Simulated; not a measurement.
Given:

AlNi₃B:
```xyz
5
Lattice="3.8083 0.0000 0.0000 0.0000 3.8083 0.0000 0.0000 0.0000 3.8083" Properties=species:S:1:pos:R:3 pbc="T T T"
Al     0.0000     0.0000     0.0000
Ni     0.0000     1.9041     1.9041
Ni     1.9041     0.0000     1.9041
Ni     1.9041     1.9041     0.0000
B      1.9041     1.9041     1.9041
```

This is the PBE-relaxed structure.

Problem. All from plane-wave PAW PBE, unless another level is named. Predict the electronic character.

Solution. metallic (no gap).

Problem. Give the density of states at the Fermi level.

Solution. 0.49 states/eV per atom (mean over ±0.08 eV).

Problem. What about the formation energy from the elements (no fitted shifts)?

Solution. -0.32 eV/atom.

Space group Pm-3m (anti-perovskite). The start of the workflow was typed in or built on a structure type; neither database checked (COD, Materials Project) lists it. Whether it is the stable phase at ambient conditions was not checked. The cell was relaxed with PBE under the symmetry of its start; its stability against distortions is not shown here. The workflow began spin-polarised and lost its moments. The references are the lowest solids computed at this level, not always the standard phases.

Potentials: the earlier of the program's two PAW sets.
